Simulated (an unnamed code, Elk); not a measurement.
**Core holes on Sc in ScHg**

```yaml
crystal:
  lattice:
    - [-3.48000, 3.48000, 3.48000]
    - [3.48000, -3.48000, 3.48000]
    - [3.48000, 3.48000, -3.48000]
  atoms:
    - { symbol: Sc, position: [0.50000, 0.00000, 0.00000] }
    - { symbol: Sc, position: [0.00000, 0.50000, 0.00000] }
    - { symbol: Sc, position: [0.00000, 0.00000, 0.50000] }
    - { symbol: Sc, position: [0.50000, 0.50000, 0.50000] }
    - { symbol: Hg, position: [0.00000, 0.00000, 0.00000] }
    - { symbol: Hg, position: [0.50000, 0.50000, 0.00000] }
    - { symbol: Hg, position: [0.50000, 0.00000, 0.50000] }
    - { symbol: Hg, position: [0.00000, 0.50000, 0.50000] }
```

The cell is entry 1522352 of the Crystallography Open Database, unrelaxed.

Computed with Elk 11.2.3 (with local patches); functional PBEsol, scalar-relativistic. Settings: a Γ-centred 5×5×5 k mesh, Fermi–Dirac smearing of 0.082 eV, R·Kmax = 7, lmax = 8, sphere radii Sc 2.49, Hg 2.91 bohr, no spin polarisation. Methods: all-electron APW+lo with Dirac cores.

Spin–orbit coupling is left out of the bands (the Dirac cores keep it), which matters for the heavy atoms. Elk's basis wasn't converged run by run.

Part or all of an electron is taken from a core state of atom 1 (Sc) and put into the lowest empty bands, so the cell stays neutral. The hole repeats at 6.0 Å and is shared by both spins, which makes its energy higher than that of a spin-polarised hole, most of all for deep s shells.

```
      hole  ground-state level below the Fermi level (eV)  ΔE per electron (eV)  level below the new Fermi level (eV)  valence charge drawn into the sphere (e)
0.50 in 1s                                        4385.97               4444.18                               4502.25                                         ?
1.00 in 1s                                        4385.97               4501.81                               4616.34                                     1.090
```

**Question.** Give the missing entry: row "0.50 in 1s", column "valence charge drawn into the sphere (e)".

**Answer.** 0.527.

**Question.** Which two entries should agree by Slater's transition-state argument, and do they?

**Answer.** The level at half a hole and the energy of the whole hole: 4502.25 against 4501.81 eV, a difference of 0.44 eV. The whole hole costs 115.8 eV more than the depth of the ground-state level.

**Question.** What does the unnamed code give on PAW files with a hole dataset, in the same cell and mesh (cutoff 420 eV, files made under PBE, valence with spin)?

**Answer.** 1s 4479.57 eV. The two programs treat the hole's spin and the core's relativity in different ways, so their absolute values needn't agree.

The p density of states in the atom's sphere (states/eV, from each run's Fermi level), which dipole absorption from the hole's shell reaches:

```tsv
E (eV)	ground state	whole hole
-1.0	0.056	0.064
-0.5	0.045	0.045
0.0	0.041	0.041
0.5	0.023	0.019
1.0	0.024	0.021
1.5	0.027	0.032
2.0	0.033	0.047
2.5	0.031	0.030
3.0	0.014	0.028
3.5	0.043	0.057
4.0	0.047	0.055
4.5	0.039	0.045
5.0	0.047	0.055
5.5	0.049	0.059
6.0	0.048	0.066
6.5	0.064	0.080
7.0	0.069	0.062
7.5	0.069	0.066
8.0	0.050	0.065
8.5	0.054	0.080
9.0	0.067	0.083
9.5	0.070	0.103
```

Wall-clock with 8 atoms in the input: unnamed code, 68 s, on 2 threads of Arm Neoverse V1. The hosts were shared with other jobs. The unnamed code was a development build.
